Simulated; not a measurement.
## (N,P) mixing in the structure of Zr2N

Method: DFT r2SCAN, scalar-relativistic, plane waves, PAW. Run with 500 eV cutoff, 8×8×8 k-mesh, Gaussian smearing of 0.10 eV, no spin polarisation.

Reference structure (relaxed):

```
Zr N
1.0
     5.41434    0.00000   -3.30319
    -5.41434    0.00000   -3.30319
     0.00000    5.41434    3.30319
Zr N
8 4
Direct
  0.79655 0.50000 0.29655
  0.29655 0.00000 0.29655
  0.20345 0.50000 0.70345
  0.70345 0.00000 0.70345
  0.75000 0.95345 0.20345
  0.25000 0.45345 0.20345
  0.75000 0.54655 0.79655
  0.25000 0.04655 0.79655
  0.50000 0.50000 0.00000
  0.00000 0.00000 0.00000
  0.75000 0.25000 0.50000
  0.25000 0.75000 0.50000
```

P takes some of the 4 N sites (atoms counted from 1 in the order above); cell and atoms are relaxed within the symmetry of each ordered start. The mixing energy is per mixed site over the two end members in this structure and cell, which needn't be the stable phases, so a gain doesn't show that the mixture is stable. These are small ordered cells, not random alloys.

(1) Give the relaxed cell with P on sites 9 11 12.

Answers

(1)
```xyz
12
Lattice="5.8337 0.0688 -3.6335 -5.8337 -0.0688 -3.6335 0.0688 5.8337 3.6335" Properties=species:S:1:pos:R:3 pbc="T T T"
Zr    1.7628    1.7628   -3.6335
Zr    1.6413    1.6413    0.0000
Zr   -1.6939    4.0709    0.0000
Zr    4.2612    4.2612    0.0000
Zr   -1.1049    1.1049   -5.6696
Zr   -1.1049    1.1049   -1.5973
Zr    1.1737    4.7288   -2.0361
Zr    1.1737    4.7288    2.0361
P     0.0000    0.0000   -3.6335
N     0.0000    0.0000    0.0000
P     2.9513    2.9513   -1.7169
P    -2.8824    2.8824   -1.9165
```
Mixing energy 0.2 meV/site, space group Immm (71).

Cost: 4 runs of about 90 core-minutes in all, on Arm Neoverse V1 (shared hosts).